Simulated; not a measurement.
This guess for HfTeSe4 is about to be relaxed.

```cif
data_structure
_symmetry_space_group_name_H-M 'F-43m'
_symmetry_Int_Tables_number 216
_cell_length_a 8.7508
_cell_length_b 8.7508
_cell_length_c 8.7508
_cell_angle_alpha 90.000
_cell_angle_beta 90.000
_cell_angle_gamma 90.000
_cell_volume 670.12
loop_
_atom_site_label
_atom_site_type_symbol
_atom_site_symmetry_multiplicity
_atom_site_Wyckoff_symbol
_atom_site_fract_x
_atom_site_fract_y
_atom_site_fract_z
_atom_site_occupancy
Hf1 Hf 4 a 0.00000 0.00000 0.00000 1
Te1 Te 4 c 0.25000 0.25000 0.25000 1
Se1 Se 16 e 0.87491 0.37491 0.12509 1
```

Method: DFT PBE, scalar-relativistic, plane waves, PAW. Cutoff 420 eV, Gaussian smearing, Γ-centred meshes. Cell and atoms relax first on a coarse mesh and then on a finer one. In between, the cell is made exact in the group found at 0.06 Å. In metals the finer mesh still leaves noise of several meV/atom or more. The steps can't lower the symmetry of their start. No spin polarisation.

A guess keeps its type if space group and coordination stay and the shape of the cell changes little (axis ratios within about 15 %, angles within 6°); the volume may change.

Question: Does this structure survive the relaxation?

Answer: It keeps its type. The symmetry stays F-43m (No. 216). The volume per atom shrinks by 21.9 %, from 27.9 to 21.8 Å³. The shortest distance goes from 3.09 Å (Se–Se) to 2.81 Å (Se–Se). Counting neighbours within 15 % of an atom's shortest distance, the start has Hf 16, Se 6, Te 16 and the end Hf 16, Se 6, Te 16.

The last run used an 8×8×8 mesh for its 6-atom cell and Gaussian smearing of 0.10 eV. These runs have no spin–orbit coupling, which can matter for Hf and Te. The cell is a metal run without spin; a magnetic state may lie lower. Symmetry constrained the relaxation, so the result can be a saddle point. Another cell of HfTeSe4 relaxed alike, in I4/mmm, lies 0.57 eV/atom lower, so this cell isn't the stable form at this level.

Wall time of the runs with 6 atoms in the input, where recorded: PBE single point, 3.6 s; PBE cell relaxation (3 runs), 24 s to 6.7 min each. They ran on one thread of Intel Xeon 6975P-C (Granite Rapids). Launch command: `dft run input.yaml --threads 1 --pin off --max-ram 2560MiB --backend cpu --events-out ev --progress --plain --runs-dir out`. Each time covers all that its run computed. The hosts were shared, so the times are rough. The program was a development build.
